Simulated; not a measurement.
Input:

Input:
```yaml
crystal:
  lattice:
    - [0.0, 2.4479444883, 2.4479444883]
    - [2.4479444883, 0.0, 2.4479444883]
    - [2.4479444883, 2.4479444883, 0.0]
  atoms:
    - { symbol: Y, position: [0.0, 0.0, 0.0] }
    - { symbol: N, position: [0.5, 0.5, 0.5] }
kpoints:
  mp_grid: { grid: [10, 10, 10] }
hamiltonian:
  xc: r2scan
  pseudopotentials: { kind: paw }
scf:
  occupations: { method: gaussian, width: 0.01 }
relax:
  f_tol: 0.002
  max_steps: 60
  cell: { stress_tol: 0.015 }
output: { eigenvalues: true }
```

Output (shortened):

```
Pseudopotential: Y, paw, valence charge 11
Pseudopotential: N, paw, valence charge 5
Functional definition: r2SCAN
Crystal: 2 atoms, lattice volume = 29.338 Å³
Basis set: ecut = 500 eV, 725 PW (Γ), exchange–correlation on 108×108×108 points (64 copies of the dense FFT grid, shifted against one another)
Bands: 12, of which v1, the nominal top of the filled ones, is band 8 counted from 1 (7 counted from 0)
Symmetry: 48 space group operations
Space group: Fm-3m (ITA 225), of the structure as read, at distance tolerance 3.1e-5 Å
k-points: 47 of 1000
SCF iter   1: F=—  HF=-4248.423364 eV  |F-HF|=—  |Δ(HF+E_count)|=         —  Δρ=1.14e-2  dr2=5.51e-2  dr2_τ=8.96e-2  ethr=1.77e-3  ⟨swp⟩=6.0  Hψ=3055  notcnv=0
preconditioner: auto → none
SCF iter   2: F=—  HF=-4248.481407 eV  |F-HF|=—  |Δ(HF+E_count)|=   5.80e-2  Δρ=1.03e-2  dr2=2.27e-2  dr2_τ=5.64e-3  ethr=3.44e-4  ⟨swp⟩=2.0  Hψ=1318  notcnv=0
SCF iter   3: F=—  HF=-4248.476895 eV  |F-HF|=—  |Δ(HF+E_count)|=   4.51e-3  Δρ=3.34e-3  dr2=2.16e-3  dr2_τ=1.40e-4  ethr=1.42e-4  ⟨swp⟩=2.0  Hψ=901  notcnv=0
SCF iter   4: F=—  HF=-4248.476746 eV  |F-HF|=—  |Δ(HF+E_count)|=   1.49e-4  Δρ=1.10e-3  dr2=3.94e-4  dr2_τ=3.92e-5  ethr=1.35e-5  ⟨swp⟩=2.0  Hψ=895  notcnv=0
SCF iter   5: F=—  HF=-4248.476675 eV  |F-HF|=—  |Δ(HF+E_count)|=   7.05e-5  Δρ=3.76e-4  dr2=5.21e-5  dr2_τ=1.03e-6  ethr=2.46e-6  ⟨swp⟩=2.0  Hψ=636  notcnv=0
SCF iter   6: F=—  HF=-4248.476664 eV  |F-HF|=—  |Δ(HF+E_count)|=   1.11e-5  Δρ=1.70e-5  dr2=7.92e-8  dr2_τ=1.54e-8  ethr=6.25e-10  ⟨swp⟩=5.1  Hψ=2954  notcnv=0
SCF iter   7: F=-4248.476664 eV  HF=-4248.476664 eV  |F-HF|=4.91e-9  |Δ(HF+E_count)|=   1.32e-9  Δρ=4.58e-6  dr2=7.93e-9  dr2_τ=6.70e-10  ethr=4.95e-10  ⟨swp⟩=2.7  Hψ=1871  notcnv=0
SCF 1 converged in 7 iterations: F = -4248.476664 eV  dr2 = 7.93e-9
relax step   1: F+E_penalty+E_count = -4248.47666423 eV  Δ(F+E_penalty+E_count) = +0.000e0 eV  max|allowed force component| = 0.0 eV/Å  Δτ_max = 0.0000 Å  P = -0.015 GPa  Ω = 29.338 Å³  (7 SCF iters, dr2 threshold 1.00e-7 eV, accepted)
Crystal: 2 atoms, lattice volume = 29.333 Å³
iter 1 solved again at ethr=1.32e-9 eV; its pass at ethr=3.10e-3 eV (dr2=2.11e-7 eV) is discarded
SCF iter   1: F=—  HF=-4248.476666 eV  |F-HF|=—  |Δ(HF+E_count)|=         —  Δρ=2.27e-5  dr2=1.85e-7  dr2_τ=4.29e-7  ethr=1.32e-9  ⟨swp⟩=2.0  Hψ=3793  notcnv=0
preconditioner: auto → none
SCF iter   2: F=—  HF=-4248.476667 eV  |F-HF|=—  |Δ(HF+E_count)|=   5.92e-7  Δρ=1.57e-5  dr2=7.13e-8  dr2_τ=1.79e-8  ethr=1.16e-9  ⟨swp⟩=2.0  Hψ=903  notcnv=0
SCF iter   3: F=—  HF=-4248.476667 eV  |F-HF|=—  |Δ(HF+E_count)|=   1.37e-8  Δρ=4.53e-6  dr2=6.20e-9  dr2_τ=4.74e-10  ethr=4.46e-10  ⟨swp⟩=2.0  Hψ=711  notcnv=0
SCF iter   4: F=—  HF=-4248.476667 eV  |F-HF|=—  |Δ(HF+E_count)|=  8.13e-10  Δρ=2.13e-6  dr2=1.46e-9  dr2_τ=1.28e-10  ethr=3.87e-11  ⟨swp⟩=2.0  Hψ=752  notcnv=0
SCF iter   5: F=-4248.476667 eV  HF=-4248.476667 eV  |F-HF|=1.02e-10  |Δ(HF+E_count)|=  2.16e-10  Δρ=6.68e-7  dr2=1.41e-10  dr2_τ=2.93e-12  ethr=3.56e-12  ⟨swp⟩=4.0  Hψ=1670  notcnv=0
SCF 2 converged in 5 iterations: F = -4248.476667 eV  dr2 = 1.41e-10
relax step   2: F+E_penalty+E_count = -4248.47666667 eV  Δ(F+E_penalty+E_count) = -2.438e-6 eV  max|allowed force component| = 0.0 eV/Å  Δτ_max = 0.0000 Å  P = +0.018 GPa  Ω = 29.333 Å³  energy of the carried Pulay correction = +2.482e-6 eV  (5 SCF iters, dr2 …
Crystal: 2 atoms, lattice volume = 29.336 Å³
iter 1 solved again at ethr=2.91e-10 eV; its pass at ethr=3.10e-3 eV (dr2=4.65e-8 eV) is discarded
SCF iter   1: F=—  HF=-4248.476665 eV  |F-HF|=—  |Δ(HF+E_count)|=         —  Δρ=1.09e-5  dr2=4.01e-8  dr2_τ=1.25e-7  ethr=2.91e-10  ⟨swp⟩=2.0  Hψ=3868  notcnv=0
preconditioner: auto → none
SCF iter   2: F=—  HF=-4248.476665 eV  |F-HF|=—  |Δ(HF+E_count)|=   1.70e-7  Δρ=6.73e-6  dr2=1.38e-8  dr2_τ=3.64e-9  ethr=2.51e-10  ⟨swp⟩=2.0  Hψ=934  notcnv=0
SCF iter   3: F=—  HF=-4248.476665 eV  |F-HF|=—  |Δ(HF+E_count)|=   2.60e-9  Δρ=2.09e-6  dr2=1.50e-9  dr2_τ=1.21e-10  ethr=8.65e-11  ⟨swp⟩=2.0  Hψ=715  notcnv=0
SCF iter   4: F=—  HF=-4248.476665 eV  |F-HF|=—  |Δ(HF+E_count)|=  2.55e-11  Δρ=8.64e-7  dr2=2.14e-10  dr2_τ=2.39e-11  ethr=9.40e-12  ⟨swp⟩=2.0  Hψ=752  notcnv=0
SCF iter   5: F=—  HF=-4248.476665 eV  |F-HF|=—  |Δ(HF+E_count)|=  2.55e-11  Δρ=2.57e-7  dr2=1.71e-11  dr2_τ=5.52e-13  ethr=1.34e-12  ⟨swp⟩=2.0  Hψ=661  notcnv=0
SCF iter   6: F=-4248.476665 eV  HF=-4248.476665 eV  |F-HF|=1.82e-12  |Δ(HF+E_count)|=  1.82e-12  Δρ=5.55e-8  dr2=9.99e-13  dr2_τ=3.37e-14  ethr=1.00e-12  ⟨swp⟩=4.0  Hψ=2210  notcnv=0
SCF 3 converged in 6 iterations: F = -4248.476665 eV  dr2 = 9.99e-13
relax step   3: F+E_penalty+E_count = -4248.47666549 eV  Δ(F+E_penalty+E_count) = -1.264e-6 eV  max|allowed force component| = 0.0 eV/Å  Δτ_max = 0.0000 Å  P =  0.000 GPa  Ω = 29.336 Å³  energy of the carried Pulay correction = +1.137e-6 eV  (6 SCF iters, accepted)
Crystal: 2 atoms, lattice volume = 29.336 Å³
iter 1 solved again at ethr=9.34e-8 eV; its pass at ethr=3.10e-3 eV (dr2=1.50e-5 eV) is discarded
SCF iter   1: F=—  HF=-4248.476664 eV  |F-HF|=—  |Δ(HF+E_count)|=         —  Δρ=7.30e-7  dr2=1.46e-10  dr2_τ=2.47e-11  ethr=9.34e-8  ⟨swp⟩=3.2  Hψ=4801  notcnv=0
preconditioner: auto → none
SCF iter   2: F=—  HF=-4248.476664 eV  |F-HF|=—  |Δ(HF+E_count)|=   1.09e-7  Δρ=1.12e-6  dr2=4.23e-10  dr2_τ=5.85e-11  ethr=1.00e-12  ⟨swp⟩=2.9  Hψ=1180  notcnv=0
SCF iter   3: F=—  HF=-4248.476664 eV  |F-HF|=—  |Δ(HF+E_count)|=  8.28e-11  Δρ=3.93e-7  dr2=4.60e-11  dr2_τ=8.16e-12  ethr=1.00e-12  ⟨swp⟩=2.0  Hψ=713  notcnv=0
SCF iter   4: F=—  HF=-4248.476664 eV  |F-HF|=—  |Δ(HF+E_count)|=  9.09e-12  Δρ=2.10e-7  dr2=1.28e-11  dr2_τ=1.53e-12  ethr=1.00e-12  ⟨swp⟩=1.0  Hψ=564  notcnv=0
SCF iter   5: F=-4248.476664 eV  HF=-4248.476664 eV  |F-HF|=0.00e0  |Δ(HF+E_count)|=  9.09e-13  Δρ=1.63e-8  dr2=9.51e-14  dr2_τ=7.07e-15  ethr=1.00e-12  ⟨swp⟩=4.0  Hψ=2224  notcnv=0
SCF 4 converged in 5 iterations: F = -4248.476664 eV  dr2 = 9.51e-14
relax step   4: F+E_penalty+E_count = -4248.47666385 eV  Δ(F+E_penalty+E_count) = +1.644e-6 eV  max|allowed force component| = 0.0 eV/Å  Δτ_max = 0.0000 Å  P = +0.000 GPa  Ω = 29.336 Å³  stress off target by 1.62e-5 GPa  SCF on the basis re-selected at this …
basis re-selected at this cell: Δ(F+E_penalty+E_count) = +1.644e-6 eV, ΔP = +0.000 GPa vs the last step
the relaxation is at rest under the 48 symmetry operations that the run kept from its start: a minimum is not shown …
SCF converged after 5 iterations
Stability not checked: this state was not tested for a lower state beside it, because too few of the mixer's solves of this state at the end of the SCF gave a …
Free energy (F): -4248.476664 eV
Harris-Foulkes:  -4248.476664 eV  (|F-HF|=0.00e0)
Internal energy: -4248.476664 eV  (E = F + TS)
E sigma→0 (E₀):  -4248.476664 eV
Fermi energy:    12.071629 eV
--- Per-component energies (eV) ---
  E_band       = -61.884653
  E_kinetic    = 437.589673
  E_local      = -605.887183  (includes V_loc(G=0)·N_el)
  E_nonlocal   = 93.928150
  E_hartree    = 186.968624
  E_xc         = -230.252850
  E_vxc        = -310.035607  (∫ρ·V_xc dr)
  E_paw        = -2969.930287  (= ΣΔE_a)
  E_vpaw       = -68.432404  (= ΣTr[D̂ρ^β])
  E_aug_tail   = 0.000019  (compensation charges beyond the density's cutoff)
  E_vtau       = 17.015452  (kinetic-family band-sum trace: ∫τ·v_τ [+ j·A + Jᵃ·Aᵃ] dr)
  E_ewald      = -1160.709292
  E_core_change = -0.183518  (= ΣΔE_core)
  E_smearing   =  0.000000  (= −TS)
  E_closure    = 0.000000  (closes the sum)
  Σ components = -4248.476664   (vs F -4248.476664, Δ=0.00e0)
  [band-id]    e_kinetic+e_local+e_nonlocal+2·e_hartree+e_vxc+e_vpaw+e_augmentation_tail+e_vtau = -61.884651   (vs E_band -61.884653, Δ=2.07e-6)
--- Forces (eV/Å), atoms counted from 1 ---
  atom   1  Y      0.00000000     0.00000000     0.00000000
  atom   2  N      0.00000000     0.00000000     0.00000000
  max |Σ_I F_I| component: 0.0 eV/Å
--- Stress (GPa, compression-positive) ---
        0.000016       0.000000       0.000000
        0.000000       0.000016       0.000000
        0.000000       0.000000       0.000016
  P = ⅓ Tr σ = 0.0000 GPa (0.000 kbar)
--- Band table (eV; the first three rows and the last of 47) ---
  k-point 0: bands = ["-30.4294", "-9.4164", "-9.4164", "-9.4164", "-1.8726", "11.7810", "11.7810", "11.7810", "15.3353", "15.3353", "15.3353", "16.6051"]
  k-point 1: bands = ["-30.4181", "-9.5422", "-9.4239", "-9.4239", "-1.6999", "11.1783", "11.4428", "11.4428", "15.4213", "15.5839", "15.5839", "17.1753"]
  k-point 2: bands = ["-30.3883", "-9.8515", "-9.4436", "-9.4436", "-1.2608", "9.9836", "10.7472", "10.7472", "15.6686", "16.2481", "16.2481", "18.4074"]
  k-point 46: bands = ["-30.2710", "-10.0760", "-9.9185", "-9.8246", "-1.0489", "9.7516", "10.2048", "10.3553", "15.2089", "17.2630", "19.5351", "20.1445"]
--- Relaxed structure (3 steps of the walk, 2 accepted, 1 SCFs on fresh bases) ---
  F+E_penalty+E_count = -4248.47666385 eV   max|allowed force component| = 0.0 eV/Å   (the final SCF, on the basis selected at the relaxed cell)
  cell:  # Å, volume = 29.3357 Å³
    - [0.0, 2.4478719999549834, 2.4478719999549834]
    - [2.4478719999549834, 0.0, 2.4478719999549834]
    - [2.4478719999549834, 2.4478719999549834, 0.0]
  atoms:
    - { symbol: Y, position: [5.566930296141582e-48, -5.660100677666964e-48, -5.520345105378892e-48] }
    - { symbol: N, position: [0.5, 0.5, 0.5] }
```

Cost: around 10 core-seconds (rough) on shared cores.

The r²SCAN relaxation kept the symmetry of its start. The run is not spin-polarised. Spin–orbit coupling is left out wherever it is not named.

Potentials: the later of the program's two PAW sets.

The program is a plane-wave DFT code.
